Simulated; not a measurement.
BeI2:
```
CELL_PARAMETERS angstrom
     -3.04695     5.73240     3.01956
      3.04695    -5.73240     3.01956
      3.04695     5.73240    -3.01956
ATOMIC_POSITIONS crystal
  Be 0.25000 0.25000 0.00000
  Be 0.75000 0.75000 0.00000
  I  0.61683 0.28056 0.89739
  I  0.38317 0.71944 0.10261
  I  0.88317 0.78056 0.66373
  I  0.11683 0.21944 0.33627
```

Relaxed with r²SCAN+D4. Special points in fractions of this cell's reciprocal vectors: Γ (0.000, 0.000, 0.000); X (0.500, -0.500, 0.500); F0 (0.321, -0.321, 0.679); Σ0 (-0.321, 0.321, 0.321); Λ0 (0.319, 0.319, -0.319); G0 (0.681, -0.319, 0.319); R (0.000, 0.500, 0.000); W (0.250, 0.250, 0.250); S (0.500, 0.000, 0.000); T (0.000, 0.000, 0.500).

Problem. List the band energies nearest the valence-band maximum at these points for the unnamed program at the r²SCAN+D4 level (PAW).

Solution. In eV from the valence-band maximum; about four levels below and three above (degenerate sets whole), none deeper than 8.9 eV; points with the same levels are listed once.

| k | below | above |
|---|---|---|
| Γ | -0.49 -0.35 -0.09 -0.07 | 4.61 5.20 5.40 |
| X | -1.24 -0.72 -0.51 -0.29 | 4.35 4.90 5.33 |
| F0 | -1.04 -0.80 -0.45 -0.02 | 4.98 5.27 6.11 |
| Λ0 | -0.85 -0.81 -0.46 -0.22 | 4.57 5.61 5.93 |
| R | -0.48 -0.48 -0.29 -0.29 | 5.00 5.00 6.05 6.05 |
| W | -0.51 -0.51 -0.37 -0.37 | 5.11 5.11 5.89 5.89 |
| S | -0.89 -0.89 -0.25 -0.25 | 5.14 5.14 6.56 6.56 |
| T | -0.90 -0.78 -0.49 -0.04 | 5.53 5.83 6.16 |

Space group Ibam. The first step of the workflow began from a Materials Project structure, measured or hypothetical; the Crystallography Open Database files this formula in space group No. 72, but the cells were not matched. Its standing as an ambient phase is unchecked. The r²SCAN+D4 relaxation kept the symmetry of its start; its stability against distortions is not shown here. Scalar-relativistic: spin–orbit coupling is off unless named, which matters more the heavier the elements.

Potentials: the later of the program's two PAW sets.
